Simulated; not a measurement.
Given:

H:
```cif
data_H4
_chemical_formula_sum 'H4'
_space_group_name_H-M_alt 'P 1'
_space_group_IT_number 1
_cell_length_a 3.82964
_cell_length_b 3.82964
_cell_length_c 4.97564
_cell_angle_alpha 90.000
_cell_angle_beta 90.000
_cell_angle_gamma 120.000
loop_
_space_group_symop_operation_xyz
  'x, y, z'
loop_
_atom_site_label
_atom_site_type_symbol
_atom_site_fract_x
_atom_site_fract_y
_atom_site_fract_z
_atom_site_occupancy
H1 H 0.33333 0.66667 0.17371 1
H2 H 0.66667 0.33333 0.82629 1
H3 H 0.66667 0.33333 0.67371 1
H4 H 0.33333 0.66667 0.32629 1
```

This is the PBEsol-relaxed structure.

Problem. All from plane-wave PAW PBEsol, unless another level is named. Predict the band gap.

Solution. 9.13 eV (direct).

Problem. Next, the valence-band maximum?

Solution. at Γ.

Space group P6_3/mmc. The cell was relaxed with PBEsol under the symmetry of its start. The substance is a gas or liquid at ambient conditions; this is its low-temperature solid. A crystal of weakly bound units computed without a dispersion correction: the cell and the soft elastic constants depend strongly on that.

Potentials: the later of the program's two PAW sets.
